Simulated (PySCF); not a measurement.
**CH5BrGe (SMILES [CH3][GeH2][Br]): values from several kinds of calculation**

**Molecular properties.** Dipole moment: 2.50 D (CAM-B3LYP/def2-TZVPD, PySCF) [1]. Dipole moment: 2.38 D (PBE/def2-TZVPD, PySCF) [1]. Highest occupied level: -9.38 eV (CAM-B3LYP/def2-TZVPD, PySCF) [1]. Highest occupied level: -6.82 eV (PBE/def2-TZVPD, PySCF) [1]. Mean static polarisability: 67.0 bohr³ (CAM-B3LYP/def2-TZVPD, PySCF) [1]. Mean static polarisability: 69.9 bohr³ (PBE/def2-TZVPD, PySCF) [1]. Orbital gap: 9.74 eV (CAM-B3LYP/def2-TZVPD, PySCF) [1]. Orbital gap: 5.50 eV (PBE/def2-TZVPD, PySCF) [1].

[1] gas phase, geometry PBE0-D3(BJ)/def2-SVP.

Levels differ between rows, so values are not all on one footing.
